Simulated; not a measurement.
Energy ranking of SmAl2F structures

These are results of DFT PBE, scalar-relativistic, plane waves, PAW, and for the lanthanide a 4f-in-core norm-conserving potential, not measurements. All cells share a 690 eV cutoff and Γ-centred k meshes spaced at most about 0.3 Å⁻¹ (about 0.25 or finer for metals, 2π included). No spin polarisation.

Formation energies are uncorrected and refer to the elements' standard structures at the same level (F₂ as a molecule).

Temperature and zero-point effects are left out. Only the structures computed here compete, so a lower one can exist.

Invented guesses were relaxed alike, and ends that match in structure were merged. ΔE counts from the first row. Coordination counts Al or Sm atoms around F (for each partner element, those within 1.25 times its shortest distance or 1.15 times the sum of covalent radii, where it is the nearest in units of that sum or under 1.3). The ends were matched against large subsets of the Crystallography Open Database and the Materials Project, so a missing match doesn't prove that a structure is unreported.

```tsv
#	reached from	type and space group	atoms	Å³/atom	coordination	ΔE (meV/atom)	gap on mesh (eV)	in databases
1	CuSnPd2 type (P4/mmm)	P4/mmm (No. 123)	8	18.5	F 4	0	0.00	no match
2	GaFeNi2 type (P4/mmm)	P4/mmm (No. 123)	4	19.3	F 4	256	0.00	no match
3	random cell	P4/mmm (No. 123)	4	21.0	F 2	267	0.00	no match
```

The lowest: Space group P4/mmm (No. 123), tetragonal, a = 4.039 Å, c = 9.047 Å. Sm is surrounded by 4 F at 2.63 Å, 4 Al at 3.07 Å, 1 Sm at 3.38 Å, 4 Al at 3.48 Å and 4 Sm at 4.04 Å; around Al on a site of symmetry 4mm lie 4 Al at 2.64 Å, 4 Sm at 3.07 Å, 1 Al at 3.41 Å and 4 F at 3.47 Å; around Al on a site of symmetry mmm lie 4 Al at 2.64 Å, 4 Al at 2.86 Å and 4 Sm at 3.48 Å; F is surrounded by 4 Sm at 2.63 Å, 4 F at 2.86 Å and 4 Al at 3.47 Å. Its energy over the elements is −1.31 eV/atom. Whether it is stable depends on the other phases of the system, which aren't compared here. An observed structure of this formula, if there is one, may be missing.

```cif
data_structure
_symmetry_space_group_name_H-M 'P4/mmm'
_symmetry_Int_Tables_number 123
_cell_length_a 4.0394
_cell_length_b 4.0394
_cell_length_c 9.0471
_cell_angle_alpha 90.000
_cell_angle_beta 90.000
_cell_angle_gamma 90.000
_cell_volume 147.62
loop_
_atom_site_label
_atom_site_type_symbol
_atom_site_symmetry_multiplicity
_atom_site_Wyckoff_symbol
_atom_site_fract_x
_atom_site_fract_y
_atom_site_fract_z
_atom_site_occupancy
Sm1 Sm 2 g 0.00000 0.00000 0.31338 1
Al1 Al 2 h 0.50000 0.50000 0.18831 1
Al2 Al 2 f 0.00000 0.50000 0.00000 1
F1 F 2 e 0.00000 0.50000 0.50000 1
```

The second: Space group P4/mmm (No. 123), tetragonal, a = 3.648 Å, c = 5.807 Å. Around Sm lie 4 F at 2.58 Å, 8 Al at 3.43 Å and 4 Sm at 3.65 Å; Al is surrounded by 4 Al at 2.58 Å, 4 F at 3.43 Å and 4 Sm at 3.43 Å; F has 4 Sm at 2.58 Å. Counting Al or Sm atoms around F, the first and the second both have F 4. Cells relaxed within their symmetry can be saddle points.

```cif
data_structure
_symmetry_space_group_name_H-M 'P4/mmm'
_symmetry_Int_Tables_number 123
_cell_length_a 3.6480
_cell_length_b 3.6480
_cell_length_c 5.8068
_cell_angle_alpha 90.000
_cell_angle_beta 90.000
_cell_angle_gamma 90.000
_cell_volume 77.28
loop_
_atom_site_label
_atom_site_type_symbol
_atom_site_symmetry_multiplicity
_atom_site_Wyckoff_symbol
_atom_site_fract_x
_atom_site_fract_y
_atom_site_fract_z
_atom_site_occupancy
Sm1 Sm 1 c 0.50000 0.50000 0.00000 1
Al1 Al 2 e 0.00000 0.50000 0.50000 1
F1 F 1 a 0.00000 0.00000 0.00000 1
```

Some candidate types were left out of the draw beforehand, so a known form may be missing.

The lanthanide is trivalent by construction, without f bands, f moments or other valences. The reference runs of the other elements, and any phases without the lanthanide, used 420 eV, which shifts energies against them by under 10 meV/atom. The lanthanide's reference is the lowest of its hcp, dhcp and fcc cells.
